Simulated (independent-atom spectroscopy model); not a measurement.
**X-ray reflectivity of IrO₂ / NbN / Sc / La / InP**

Model calculation of the specular X-ray reflectivity by Parratt recursion with Névot-Croce roughness and Henke factors; no beam divergence or background; θ is the grazing angle of incidence, not 2θ. Photon energy 8047.8 eV; layers from the top.

```
layer  density (g/cm³)  thickness (nm)  roughness of its top (nm)
 IrO₂            10.22            45.2                       0.56
  NbN             8.44            55.7                       0.22
   Sc             2.71            31.6                       0.39
   La             5.41            4.45                       0.94
  InP             4.81       substrate                       0.53
```

```
θ (°)  log₁₀ R
 0.06    -0.01
 0.07    -0.01
 0.08    -0.01
 0.09    -0.02
  0.1    -0.02
 0.11    -0.02
 0.12    -0.02
 0.13    -0.02
 0.14    -0.02
 0.15    -0.03
 0.16    -0.03
 0.17    -0.03
 0.18    -0.03
 0.19    -0.04
  0.2    -0.04
 0.21    -0.04
 0.22    -0.04
 0.23    -0.05
 0.24    -0.05
 0.25    -0.05
 0.26    -0.06
 0.27    -0.06
 0.28    -0.06
 0.29    -0.07
  0.3    -0.07
 0.31    -0.08
 0.32    -0.08
 0.33    -0.09
 0.34    -0.10
 0.35    -0.11
 0.36    -0.12
 0.37    -0.14
 0.38    -0.16
 0.39    -0.19
  0.4    -0.24
 0.41    -0.31
 0.42    -0.43
 0.43    -0.55
 0.44    -0.66
 0.45    -0.76
 0.46    -0.89
 0.47    -0.92
 0.48    -1.02
 0.49    -1.06
  0.5    -1.15
 0.51    -1.28
 0.52    -1.23
 0.53    -1.33
 0.54    -1.40
 0.55    -1.33
 0.56    -1.56
 0.57    -1.59
 0.58    -1.51
 0.59    -1.68
  0.6    -1.68
 0.61    -1.61
 0.62    -1.72
 0.63    -1.92
 0.64    -1.83
 0.65    -1.78
```

The reflectivity stays below one half from 0.41° on. Away from its ends the grid shows 5 minima deeper than 0.02 in log₁₀ R, and log₁₀ R is -1.8 at 0.65°. Above the critical angle this step would barely resolve the fastest fringes.
